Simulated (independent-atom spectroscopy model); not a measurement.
**LuCrO₄: photoelectron survey**

Material: LuCrO₄, density 6.313 g/cm³ (from a cell in the Crystallography Open Database). Simulated without chemical shifts from Dirac-Slater cross sections, dipole angular factors and TPP-2M paths; analyser transmission is flat. The TPP-2M gap parameter is set to 0, which shortens the paths if the solid is an insulator. Listed are full shells bound by more than 14 eV, with kinetic energy above 150 eV and area above 1 % of the strongest (a doublet is listed only if both partners pass the cuts on binding and kinetic energy, and then whole if its stronger partner passes 1 %); Auger lines and the 2s levels of N, O and F are left out, and shallow levels are bands in real solids.

Input settings:

```yaml
task: "xps"
elements: ["Lu", "Cr", "O"]
counts: [1, 1, 4]
density: 6.313   # g/cm^3
photon_energy: 1486.7   # eV
source_analyser_angle: 54.7   # deg
valence_electrons: 39
tpp_gap_parameter: 0.0   # eV
```

Conditions: photon energy 1486.7 eV, 54.7° between source and analyser.

```csv
binding energy (eV),assignment,relative intensity
26.7,Lu 5p3/2,7.6
33.6,Lu 5p1/2,3.6
42.2,Cr 3p,13.7
57.3,Lu 5s,3.8
74.1,Cr 3s,6.9
196.3,Lu 4d5/2,91.2
206.1,Lu 4d3/2,62.9
359.2,Lu 4p3/2,46.6
412.4,Lu 4p1/2,19.2
506.8,Lu 4s,15.4
532.0,O 1s,100.0
574.1,Cr 2p3/2,63.1
583.8,Cr 2p1/2,32.4
696.0,Cr 2s,29.8
```
